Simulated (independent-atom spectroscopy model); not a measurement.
# X-ray fluorescence of Zr₂Al₃

Material: Zr₂Al₃, density 4.709 g/cm³ (from a DFT-relaxed cell). Calculated with the Sherman equation for a thick sample under monochromatic light: primary fluorescence only, ideal detector. Only a fixed set of main lines is modelled (Kα, Kβ; from Sc Lℓ, Lη, Lα, Lβ1-4,6,15, Lγ1-3; from Gd Mα and Mβ, which are rough), and Siegbahn partners within 80 eV are merged at their weighted mean. Lines under 1 keV or 0.3 % are left out.

Conditions: 20.216 keV photons, incidence 90°, take-off 30° from the surface.

```
energy (keV)  assignment  relative intensity  depth (μm)
      15.691      Zr Kα2                51.9          25
      15.775      Zr Kα1               100.0          25
      17.662    Zr Kβ1,3                27.9          28
      17.969      Zr Kβ2                 4.1          29
```

The depth is the 1/e sampling depth of each line in this geometry.

No peak is listed for Al: its lines are not excited, lie outside the range or fall under the cut.
